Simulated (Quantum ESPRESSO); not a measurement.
```
InF3
1.0
    2.60214     1.50235     4.90751
   -2.60214     1.50235     4.90751
    0.00000    -3.00469     4.90751
In F
2 6
Cartesian
  0.00000   0.00000   7.36126
  0.00000   0.00000   0.00000
 -0.92191   1.40789   6.13438
  0.92191  -1.40789   8.58814
 -0.75832  -1.50235   6.13438
  0.75832   1.50235   8.58814
  1.68023   0.09445   6.13438
 -1.68023  -0.09445   8.58814
```
The cell comes from the Materials Project (a computed structure). It is InF3 in R-3c; whether this form has been observed was not checked. Stability against distortions was not tested. Forces on the atoms reach 0.11 eV/Å at this level.

A lattice sum over point charges, one formal value an element (In +3, F -1), with no Sternheimer factor, costs far less than a self-consistent run. Taken along the main axis of each site's self-consistent tensor, it gives:

```json
[
 {"site": "In (atoms 1, 2)", "V along that axis, point charges (a.u.)": "0.000"},
 {"site": "F (atoms 3, 4, 5, 6, 7, 8)", "V along that axis, point charges (a.u.)": "0.139"}
]
```

Question: How do the values of the PAW reconstruction of the field gradient on a scalar-relativistic PBE ground state (a modified build of Quantum ESPRESSO, JTH datasets) compare?

Answer: 
```json
[
 {"site": "In", "Vzz, PAW (a.u.)": "-0.182", "PAW over point charges": "–"},
 {"site": "F", "Vzz, PAW (a.u.)": "1.289", "PAW over point charges": "9.3"}
]
```
  Cores are frozen. Against all-electron runs on small test molecules, this scheme's |Vzz| missed by −17 % on In, −6 to +4 % (−29 % in KF) on F. Spin–orbit coupling is left out, a limit on In.
